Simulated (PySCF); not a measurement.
**BrCl2Sb (SMILES [Cl][Sb]([Cl])[Br]): values from several kinds of calculation**

```csv
quantity,value,level,conditions
dipole moment,2.89 D,"HF/def2-TZVP, PySCF",[1]
dipole moment,2.52 D,"PBE/def2-TZVP, PySCF",[1]
highest occupied level,-10.84 eV,"HF/def2-TZVP, PySCF",[1]
highest occupied level,-7.32 eV,"PBE/def2-TZVP, PySCF",[1]
mean static polarisability,80.5 bohr³,"HF/def2-TZVP, PySCF",[1]
mean static polarisability,85.9 bohr³,"PBE/def2-TZVP, PySCF",[1]
orbital gap,11.66 eV,"HF/def2-TZVP, PySCF",[1]
orbital gap,4.36 eV,"PBE/def2-TZVP, PySCF",[1]
```

[1] gas phase, geometry r2SCAN-D4/def2-SVP.

Levels differ between rows, so values are not all on one footing.
